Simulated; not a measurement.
Data:

LaTe2:
```cif
data_La2Te4
_chemical_formula_sum 'Te4 La2'
_space_group_name_H-M_alt 'P4/nmm :1'
_space_group_IT_number 129
_space_group_name_Hall 'P 4ab 2ab -1ab'
_cell_length_a 4.56862
_cell_length_b 4.56862
_cell_length_c 9.27285
_cell_angle_alpha 90.000
_cell_angle_beta 90.000
_cell_angle_gamma 90.000
loop_
_space_group_symop_operation_xyz
  'x, y, z'
  '-y+1/2, x+1/2, z'
  '-x, -y, z'
  'y+1/2, -x+1/2, z'
  'x+1/2, -y+1/2, -z'
  '-y, -x, -z'
  '-x+1/2, y+1/2, -z'
  'y, x, -z'
  '-x+1/2, -y+1/2, -z'
  'y, -x, -z'
  'x+1/2, y+1/2, -z'
  '-y, x, -z'
  '-x, y, z'
  'y+1/2, x+1/2, z'
  'x, -y, z'
  '-y+1/2, -x+1/2, z'
loop_
_atom_site_label
_atom_site_type_symbol
_atom_site_symmetry_multiplicity
_atom_site_Wyckoff_symbol
_atom_site_fract_x
_atom_site_fract_y
_atom_site_fract_z
_atom_site_occupancy
Te1 Te 2 a 0.00000 0.00000 0.00000 1
Te2 Te 2 c 0.00000 0.50000 0.36636 1
La1 La 2 c 0.50000 0.00000 0.27334 1
```

This is the PBE-relaxed structure.

Task: All from plane-wave PAW PBE, unless another level is named. Predict the electronic character.

Result: metallic (no gap).

Task: Predict the formation energy from the elements (no fitted shifts).

Result: -1.40 eV/atom.

Task: And the density of states at the Fermi level?

Result: 0.21 states/eV per atom (mean over ±0.08 eV).

The workflow started from an entry of the Crystallography Open Database (COD), which files this formula under 2 space groups. Its standing as an ambient phase is unchecked. The PBE relaxation kept the symmetry of its start; its stability against distortions is not shown here. The references are the lowest solids computed at this level, not always the standard phases. Spin–orbit coupling is left out wherever it is not named.

Potentials: the later of the program's two PAW sets.
